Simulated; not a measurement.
A run. Input:

Input:
```yaml
crystal:
  lattice:
    - [3.2764962097, 0.0, 0.0]
    - [-1.6382481048, 2.837528953, 0.0]
    - [0.0, 0.0, 7.0047658445]
  atoms:
    - { symbol: B, position: [0.0, 0.5, 0.3333333333] }
    - { symbol: B, position: [0.5, 0.5, 0.6666666667] }
    - { symbol: B, position: [0.5, 0.0, 0.0] }
    - { symbol: P, position: [0.0, 0.5, 0.8333333333] }
    - { symbol: P, position: [0.5, 0.5, 0.1666666667] }
    - { symbol: P, position: [0.5, 0.0, 0.5] }
kpoints:
  mp_grid: { grid: [10, 10, 4] }
hamiltonian:
  xc: r2scan
  pseudopotentials: { paw: { folder: ./paw }, kind: paw }
scf:
  occupations: { method: gaussian, width: 0.01 }
relax:
  f_tol: 0.002
  max_steps: 60
  cell: { stress_tol: 0.03 }
output: { eigenvalues: true }
```

Output (shortened):

```
Pseudopotential: B, paw, valence charge 3
Pseudopotential: P, paw, valence charge 5
Functional definition: r2SCAN
Crystal: 6 atoms, lattice volume = 65.124 Å³
Basis set: ecut = 500 eV, 1615 PW (Γ), exchange–correlation on 96×96×216 points (64 copies of the dense FFT grid, shifted against one another)
Bands: 18, of which v1, the nominal top of the filled ones, is band 12 counted from 1 (11 counted from 0)
Symmetry: 12 space group operations
Space group: P6422 (ITA 181), of the structure as read, at distance tolerance 4.0e-5 Å
k-points: 42 of 400 (time reversal used)
SCF iter   1: F=—  HF=-2747.099061 eV  |F-HF|=—  |Δ(HF+E_count)|=         —  Δρ=7.70e-2  dr2=3.71e0  dr2_τ=4.74e-1  ethr=3.10e-3  ⟨swp⟩=6.8  Hψ=4885  notcnv=0
preconditioner: auto → none
SCF iter   2: F=—  HF=-2746.709660 eV  |F-HF|=—  |Δ(HF+E_count)|=   3.89e-1  Δρ=3.08e-2  dr2=3.73e-1  dr2_τ=2.92e-2  ethr=3.10e-3  ⟨swp⟩=3.0  Hψ=1868  notcnv=0  defer=70
SCF iter   3: F=—  HF=-2746.756281 eV  |F-HF|=—  |Δ(HF+E_count)|=   4.66e-2  Δρ=1.28e-2  dr2=6.27e-2  dr2_τ=2.41e-3  ethr=1.56e-3  ⟨swp⟩=3.0  Hψ=1267  notcnv=0  defer=70
SCF iter   4: F=—  HF=-2746.766428 eV  |F-HF|=—  |Δ(HF+E_count)|=   1.01e-2  Δρ=8.59e-4  dr2=3.09e-4  dr2_τ=9.08e-6  ethr=2.61e-4  ⟨swp⟩=3.0  Hψ=1288  notcnv=0  defer=70
SCF iter   5: F=—  HF=-2746.766520 eV  |F-HF|=—  |Δ(HF+E_count)|=   9.18e-5  Δρ=1.10e-4  dr2=3.33e-6  dr2_τ=5.77e-8  ethr=1.29e-6  ⟨swp⟩=2.1  Hψ=1365  notcnv=0  defer=70
SCF iter   6: F=—  HF=-2746.766524 eV  |F-HF|=—  |Δ(HF+E_count)|=   4.41e-6  Δρ=1.32e-5  dr2=6.68e-8  dr2_τ=3.37e-9  ethr=4.17e-10  ⟨swp⟩=11.2  Hψ=4621  notcnv=0
SCF iter   7: F=-2746.766524 eV  HF=-2746.766524 eV  |F-HF|=7.08e-10  |Δ(HF+E_count)|=   2.57e-8  Δρ=1.28e-6  dr2=4.48e-10  dr2_τ=1.37e-11  ethr=2.78e-10  ⟨swp⟩=2.1  Hψ=2773  notcnv=0
SCF 1 converged in 7 iterations: F = -2746.766524 eV  dr2 = 4.48e-10
relax step   1: F+E_penalty+E_count = -2746.76652420 eV  Δ(F+E_penalty+E_count) = +0.000e0 eV  max|allowed force component| = 1.469e-16 eV/Å  Δτ_max = 0.0000 Å  P = -0.001 GPa  Ω = 65.124 Å³  (7 SCF iters, dr2 threshold 1.00e-7 eV, accepted)
Crystal: 6 atoms, lattice volume = 65.124 Å³
iter 1 solved again at ethr=5.54e-7 eV; its pass at ethr=3.10e-3 eV (dr2=1.33e-4 eV) is discarded
SCF iter   1: F=—  HF=-2746.766525 eV  |F-HF|=—  |Δ(HF+E_count)|=         —  Δρ=1.26e-6  dr2=3.53e-10  dr2_τ=2.51e-11  ethr=5.54e-7  ⟨swp⟩=3.2  Hψ=7444  notcnv=0
preconditioner: auto → none
SCF iter   2: F=—  HF=-2746.766524 eV  |F-HF|=—  |Δ(HF+E_count)|=   1.29e-6  Δρ=7.49e-7  dr2=1.99e-10  dr2_τ=4.63e-12  ethr=1.47e-12  ⟨swp⟩=4.0  Hψ=1954  notcnv=0
SCF iter   3: F=-2746.766524 eV  HF=-2746.766524 eV  |F-HF|=1.96e-11  |Δ(HF+E_count)|=  2.00e-10  Δρ=2.37e-7  dr2=1.88e-11  dr2_τ=7.66e-13  ethr=1.00e-12  ⟨swp⟩=5.4  Hψ=4187  notcnv=0
SCF 2 converged in 3 iterations: F = -2746.766524 eV  dr2 = 1.88e-11
relax step   2: F+E_penalty+E_count = -2746.76652420 eV  Δ(F+E_penalty+E_count) = -1.151e-10 eV  max|allowed force component| = 1.335e-16 eV/Å  Δτ_max = 0.0000 Å  P = -0.001 GPa  Ω = 65.124 Å³  stress off target by 1.59e-2 GPa  SCF on the basis re-selected at …
basis re-selected at this cell: Δ(F+E_penalty+E_count) = -1.151e-10 eV, ΔP = +0.000 GPa vs the last step
the relaxation is at rest under the 12 symmetry operations that the run kept from its start: a minimum is not shown …
SCF converged after 3 iterations
Stability not checked: this state was not tested for a lower state beside it, because too few of the mixer's solves of this state at the end of the SCF gave a …
Free energy (F): -2746.766524 eV
Harris-Foulkes:  -2746.766524 eV  (|F-HF|=1.96e-11)
Internal energy: -2746.766524 eV  (E = F + TS)
E sigma→0 (E₀):  -2746.766524 eV
Fermi energy:    11.034667 eV
--- Per-component energies (eV) ---
  E_band       = 84.276653
  E_kinetic    = 358.010069
  E_local      = -115.338157  (includes V_loc(G=0)·N_el)
  E_nonlocal   = 117.606559
  E_hartree    = 32.500250
  E_xc         = -303.301994
  E_vxc        = -325.220166  (∫ρ·V_xc dr)
  E_paw        = -1936.561929  (= ΣΔE_a)
  E_vpaw       = -30.418032  (= ΣTr[D̂ρ^β])
  E_aug_tail   = 0.000001  (compensation charges beyond the density's cutoff)
  E_vtau       = 14.635883  (kinetic-family band-sum trace: ∫τ·v_τ [+ j·A + Jᵃ·Aᵃ] dr)
  E_ewald      = -899.353470
  E_core_change = -0.327853  (= ΣΔE_core)
  E_smearing   =  0.000000  (= −TS)
  E_closure    = 0.000000  (closes the sum)
  Σ components = -2746.766524   (vs F -2746.766524, Δ=0.00e0)
  [band-id]    e_kinetic+e_local+e_nonlocal+2·e_hartree+e_vxc+e_vpaw+e_augmentation_tail+e_vtau = 84.276656   (vs E_band 84.276653, Δ=3.45e-6)
--- Forces (eV/Å), atoms counted from 1 ---
  atom   1  B      0.00000000     0.00000000     0.00000000
  atom   2  B      0.00000000     0.00000000     0.00000000
  atom   3  B      0.00000000     0.00000000     0.00000000
  atom   4  P      0.00000000     0.00000000     0.00000000
  atom   5  P      0.00000000     0.00000000     0.00000000
  atom   6  P      0.00000000     0.00000000     0.00000000
  max |Σ_I F_I| component: 1.02e-16 eV/Å
--- Stress (GPa, compression-positive) ---
        0.006723       0.000000       0.000000
        0.000000       0.006723       0.000000
        0.000000       0.000000      -0.015941
  P = ⅓ Tr σ = -0.0008 GPa (-0.008 kbar)
--- Band table (eV; the first three rows and the last of 42) ---
  k-point 0: bands = ["-6.5416", "-3.7559", "-3.7559", "4.3257", "4.3257", "6.0499", "8.4200", "8.4200", "9.6156", "9.6156", "9.8958", "10.9216", "13.6027", "13.6027", "14.2491", "14.2491", "14.9856", "14.9856"]
  k-point 1: bands = ["-6.3650", "-4.9622", "-2.2634", "2.0488", "6.2115", "6.6960", "7.4540", "9.2687", "9.5839", "9.8285", "9.8771", "10.3557", "13.4153", "13.4649", "14.1448", "14.2546", "15.5858", "15.6874"]
  k-point 2: bands = ["-5.8365", "-5.8365", "-1.0227", "0.5346", "6.6890", "6.6890", "8.8366", "8.8366", "9.5133", "9.6857", "9.6857", "10.1855", "13.2186", "13.5696", "13.8583", "15.0735", "15.0735", "15.2113"]
  k-point 41: bands = ["-2.3717", "-1.8554", "-1.0724", "0.3348", "2.3392", "2.8562", "4.1328", "4.1960", "5.1026", "5.1350", "7.6603", "8.0537", "14.0866", "14.9636", "15.1607", "15.5246", "16.3505", "16.5304"]
--- Relaxed structure (1 steps of the walk, 1 accepted, 1 SCFs on fresh bases) ---
  F+E_penalty+E_count = -2746.76652420 eV   max|allowed force component| = 1.335e-16 eV/Å   (the final SCF, on the basis selected at the relaxed cell)
  cell:  # Å, volume = 65.1244 Å³
    - [3.276496209697907, -2.886746042543002e-11, 0.0]
    - [-1.6382481048239534, 2.837528953016246, 0.0]
    - [0.0, 0.0, 7.0047658445]
  atoms:
    - { symbol: B, position: [-2.7755575615628914e-17, 0.49999999999999994, 0.3333333333333333] }
    - { symbol: B, position: [0.5, 0.49999999999999994, 0.6666666666666666] }
    - { symbol: B, position: [0.5, 0.0, 0.0] }
    - { symbol: P, position: [-2.7755575615628914e-17, 0.49999999999999994, 0.8333333333333333] }
    - { symbol: P, position: [0.5, 0.49999999999999994, 0.16666666666666666] }
    - { symbol: P, position: [0.5, 0.0, 0.5] }
```

Cost: roughly 25 core-seconds on shared cores.

Space group P6_422. The start of the workflow was typed in or built on a structure type; neither database checked (COD, Materials Project) lists it. It is not the phase usual at ambient conditions (space group No. 216). The cell was relaxed with r²SCAN under the symmetry of its start; its stability against distortions is not shown here.

Potentials: the earlier of the program's two PAW sets. The files were generated under PBE; for other functionals the program regenerates the frozen cores, and for LDA and PBEsol the local potential too.

The program is a plane-wave DFT code.
